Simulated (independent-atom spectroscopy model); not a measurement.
X-ray reflectivity of Ti / SiC

Model calculation of the specular X-ray reflectivity by Parratt recursion with Névot-Croce roughness and Henke factors; no beam divergence or background; θ is the grazing angle of incidence, not 2θ. Photon energy 8047.8 eV; layers from the top.

```csv
layer,density (g/cm³),thickness (nm),roughness of its top (nm)
Ti,4.05,4.89,0.27
SiC,3.21,substrate,0.31
```

```tsv
θ (°)	log₁₀ R
0.1	-0.03
0.15	-0.04
0.2	-0.06
0.25	-0.12
0.3	-0.90
0.35	-1.27
0.4	-1.53
0.45	-1.75
0.5	-1.94
0.55	-2.13
0.6	-2.30
0.65	-2.48
0.7	-2.65
0.75	-2.83
0.8	-3.00
0.85	-3.17
0.9	-3.33
0.95	-3.46
1	-3.57
1.05	-3.66
1.1	-3.71
1.15	-3.76
1.2	-3.79
1.25	-3.83
1.3	-3.87
1.35	-3.92
1.4	-3.98
1.45	-4.05
1.5	-4.13
1.55	-4.21
1.6	-4.31
1.65	-4.42
1.7	-4.52
1.75	-4.63
1.8	-4.73
1.85	-4.81
1.9	-4.87
1.95	-4.91
2	-4.93
2.05	-4.95
2.1	-4.96
2.15	-4.98
2.2	-5.00
2.25	-5.03
2.3	-5.07
2.35	-5.12
2.4	-5.19
2.45	-5.26
2.5	-5.34
2.55	-5.43
```

The reflectivity stays below one half from 0.3° on. Away from its ends the grid shows no minima deeper than 0.02 in log₁₀ R, and log₁₀ R is -5.4 at 2.55°.
